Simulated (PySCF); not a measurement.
**H3OSi+ (SMILES [OH+]=[SiH2]): properties at several levels of theory**

```json
[
 {"quantity": "highest occupied level", "value": "-16.54 eV", "level": "B3LYP/def2-TZVPD, PySCF", "conditions": "[1]"},
 {"quantity": "highest occupied level", "value": "-18.16 eV", "level": "M06-2X/def2-TZVPD, PySCF", "conditions": "[1]"},
 {"quantity": "highest occupied level", "value": "-15.25 eV", "level": "PBE/def2-TZVPD, PySCF", "conditions": "[1]"},
 {"quantity": "highest occupied level", "value": "-15.23 eV", "level": "PBE/def2-TZVPD, PySCF", "conditions": "[2]"},
 {"quantity": "highest occupied level", "value": "-19.21 eV", "level": "ωB97X/def2-TZVPD, PySCF", "conditions": "[2]"},
 {"quantity": "mean static polarisability", "value": "23.6 bohr³", "level": "B3LYP/def2-TZVPD, PySCF", "conditions": "[1]"},
 {"quantity": "mean static polarisability", "value": "22.9 bohr³", "level": "M06-2X/def2-TZVPD, PySCF", "conditions": "[1]"},
 {"quantity": "mean static polarisability", "value": "24.4 bohr³", "level": "PBE/def2-TZVPD, PySCF", "conditions": "[1]"},
 {"quantity": "mean static polarisability", "value": "24.4 bohr³", "level": "PBE/def2-TZVPD, PySCF", "conditions": "[2]"},
 {"quantity": "mean static polarisability", "value": "23.3 bohr³", "level": "ωB97X/def2-TZVPD, PySCF", "conditions": "[2]"},
 {"quantity": "orbital gap", "value": "7.41 eV", "level": "B3LYP/def2-TZVPD, PySCF", "conditions": "[1]"},
 {"quantity": "orbital gap", "value": "10.22 eV", "level": "M06-2X/def2-TZVPD, PySCF", "conditions": "[1]"},
 {"quantity": "orbital gap", "value": "5.40 eV", "level": "PBE/def2-TZVPD, PySCF", "conditions": "[2]"},
 {"quantity": "orbital gap", "value": "5.42 eV", "level": "PBE/def2-TZVPD, PySCF", "conditions": "[1]"},
 {"quantity": "orbital gap", "value": "12.62 eV", "level": "ωB97X/def2-TZVPD, PySCF", "conditions": "[2]"}
]
```

[1] gas phase, geometry r2SCAN-D4/def2-TZVP. [2] gas phase, geometry B3LYP-D3(BJ)/def2-TZVP.

Each value carries the errors of the level beside it; levels differ from row to row.
